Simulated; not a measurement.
An input:

Input:
```yaml
crystal:
  lattice:
    - [2.00491873, 1.1575403685, 12.3239287837]
    - [-2.00491873, 1.1575403685, 12.3239287837]
    - [0.0, -2.315080737, 12.3239287837]
  atoms:
    - { symbol: Te, position: [0.0527114517, 0.0527114517, 0.0527114517] }
    - { symbol: Te, position: [0.9472885483, 0.9472885483, 0.9472885483] }
    - { symbol: Te, position: [0.2040139269, 0.2040139269, 0.2040139269] }
    - { symbol: Te, position: [0.7959860731, 0.7959860731, 0.7959860731] }
    - { symbol: Pt, position: [0.353240234, 0.353240234, 0.353240234] }
    - { symbol: Pt, position: [0.646759766, 0.646759766, 0.646759766] }
    - { symbol: Pt, position: [0.5, 0.5, 0.5] }
kpoints:
  mp_grid: { grid: [12, 12, 12] }
hamiltonian:
  xc: r2scan
  pseudopotentials: { kind: paw }
scf:
  occupations: { method: gaussian, width: 0.05 }
relax:
  f_tol: 0.01
  max_steps: 60
  cell: { stress_tol: 0.008 }
output: { eigenvalues: true }
```

Question: How many symmetry operations and irreducible k-points will the run report?

Answer: 12 operations, 189 of 1728 k-points.

Question: With a cutoff of 500 eV, how many plane waves at Γ?

Answer: 4377.

It took roughly 30 core-minutes on shared server cores.

Space group R-3m. The first step of the workflow began from a Materials Project structure, measured or hypothetical; the Crystallography Open Database files this formula in space group No. 166, but the cells were not matched. Its standing as an ambient phase is unchecked. The r²SCAN relaxation kept the symmetry of its start; its stability against distortions is not shown here. The run is not spin-polarised. A crystal of weakly bound layers computed without a dispersion correction: the cell and the soft elastic constants depend strongly on that. Spin–orbit coupling is left out wherever it is not named.

Potentials: the later of the program's two PAW sets.

The program is a plane-wave DFT code.
